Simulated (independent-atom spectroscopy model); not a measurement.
# X-ray reflectivity of MgO / C / AlN / Si

Calculated: specular X-ray reflectivity by Parratt recursion with Névot-Croce roughness and Henke factors; no beam divergence or background; θ is the grazing angle of incidence, not 2θ. Photon energy 6930.3 eV; layers from the top.

| layer | density (g/cm³) | thickness (nm) | roughness of its top (nm) |
| --- | --- | --- | --- |
| MgO | 3.16 | 4.94 | 0.78 |
| C | 2.04 | 2.09 | 0.31 |
| AlN | 3.23 | 9.97 | 0.68 |
| Si | 2.33 | substrate | 0.44 |

```csv
θ (°),log₁₀ R
0.1,0.00
0.15,-0.01
0.2,-0.01
0.25,-0.03
0.3,-0.33
0.35,-1.00
0.4,-2.25
0.45,-1.93
0.5,-1.75
0.55,-1.86
0.6,-2.13
0.65,-2.39
0.7,-2.46
0.75,-2.45
0.8,-2.52
0.85,-2.72
0.9,-3.07
0.95,-3.63
1,-4.42
1.05,-4.60
1.1,-4.64
1.15,-5.49
1.2,-5.02
1.25,-4.23
1.3,-3.93
1.35,-3.84
1.4,-3.91
1.45,-4.10
1.5,-4.34
1.55,-4.48
1.6,-4.44
1.65,-4.41
1.7,-4.47
1.75,-4.67
1.8,-5.03
1.85,-5.64
1.9,-6.82
1.95,-6.55
2,-6.22
2.05,-6.15
2.1,-6.01
2.15,-5.83
2.2,-5.75
2.25,-5.82
2.3,-6.09
2.35,-6.59
2.4,-6.65
2.45,-6.18
2.5,-5.93
2.55,-5.86
2.6,-5.93
2.65,-6.14
2.7,-6.48
2.75,-6.83
2.8,-6.77
2.85,-6.53
2.9,-6.40
2.95,-6.37
3,-6.43
3.05,-6.57
```

The reflectivity stays below one half from 0.3° on. Away from its ends the grid shows 6 minima deeper than 0.02 in log₁₀ R, and log₁₀ R is -6.6 at 3.05°.
